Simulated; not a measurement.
Frames from the relaxation of a relaxed C cell, doubled along one cell vector, shaken by Gaussian noise of σ = 0.08 Å a coordinate, as extended XYZ (Å, eV, eV/Å, GPa with compression positive). Level of theory: r2SCAN (plane waves to 500 eV, PAW, scalar-relativistic). Γ-centred k-mesh 6×11×11 on the run's cell (coarser than for final values), Fermi–Dirac smearing 0.05 eV.

```xyz
4
Lattice="0.0000 4.2526 7.1466 1.2281 0.0000 3.5733 1.2281 2.1263 0.0000" Properties=species:S:1:pos:R:3:forces:R:3 pbc="T T T" step=1 free_energy=-1006.187 pressure=2.8 accepted=T
C      1.2034     3.5051     3.4997   -0.0869    3.5191   -0.2060
C      1.2101     5.7531     7.1644    0.2814   -5.2544   -1.0946
C      1.2242     0.6968     3.5495   -0.8816    4.9110    0.1530
C      1.1885     2.8919     7.0358    0.6870   -3.1756    1.1476
4
Lattice="0.0015 4.2642 7.1410 1.2303 0.0022 3.5694 1.2351 2.1331 -0.0003" Properties=species:S:1:pos:R:3:forces:R:3 pbc="T T T" step=2 free_energy=-1006.573 pressure=-1.5 accepted=T
C      1.2085     3.5466     3.5229    0.2837    1.9262    0.1099
C      1.2153     5.7397     7.0843    0.1986   -2.3498    0.1773
C      1.2141     0.7199     3.5181   -0.1533    1.9836   -0.0402
C      1.2094     2.8820     7.1048   -0.3289   -1.5600   -0.2471
4
Lattice="0.0033 4.2612 7.1409 1.2289 0.0048 3.5681 1.2262 2.1251 0.0038" Properties=species:S:1:pos:R:3:forces:R:3 pbc="T T T" step=3 free_energy=-1006.670 pressure=0.7 accepted=T
C      1.2039     3.5683     3.5261    0.1772   -0.0603   -0.0123
C      1.2105     5.7014     7.0964   -0.0601    0.0141   -0.0088
C      1.2076     0.7383     3.5216   -0.0092   -0.0809    0.0077
C      1.2084     2.8630     7.0916   -0.1079    0.1272    0.0134
4
Lattice="-0.0062 4.3470 7.1894 1.2241 0.0472 3.5655 1.2291 2.1274 0.0264" Properties=species:S:1:pos:R:3:forces:R:3 pbc="T T T" step=9 free_energy=-1006.670 pressure=-0.1 accepted=T
C      1.2052     3.6142     3.5646   -0.0553   -0.0257   -0.0013
C      1.2015     5.7865     7.1595   -0.0524   -0.0116   -0.0033
C      1.2016     0.7769     3.5277    0.0647    0.0375    0.0013
C      1.1994     2.9519     7.1222    0.0430   -0.0002    0.0033
```

The path has 27 moves and ends in R-3m (No. 166) (AFLOW prototype A_hR2_166_c (as in C)), 0.12 eV/atom below its start. Free energies are of the whole cell and compare only within this code, potentials and settings.  No spin polarisation in the result. Without a van der Waals term the distances between weakly bound units are poorly fixed.

Of the parent cell (Fmmm (No. 69)): it is a generated cell of C: the first start was made by placing the elements on the sites of a structure type, and the end was not matched to a known phase here, so it may be hypothetical. Known forms of C include space group No. 194, 227.
